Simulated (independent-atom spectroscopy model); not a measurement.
Simulated ion backscattering from a thin film (Rutherford cross sections with L'Ecuyer screening, mean atomic weights, no energy loss or resonances); ideal resolution, and atoms about as light as the ion give no peak. Conditions: 2 MeV ⁴He ions, scattering angle 170°.

Q: Every element of the compound shows at least one peak. Which elements are present, and in what ratio?

| energy (keV) | relative intensity |
| --- | --- |
| 856 | 57.4 |
| 1034 | 17.6 |
| 1525 | 100.0 |

In this model the signal per atom, relative to the largest, is 0.0957 for the peak at 856, 0.176 for the peak at 1034, 1.00 for the peak at 1525.

A: MgNiF₆. Assignments: 856 F, 1034 Mg, 1525 Ni. Intensity over signal per atom gives F 57.4/0.0957 ≈ 600, Mg 17.6/0.176 ≈ 100, Ni 100.0/1.00 ≈ 100, in the ratio 6 : 1 : 1.
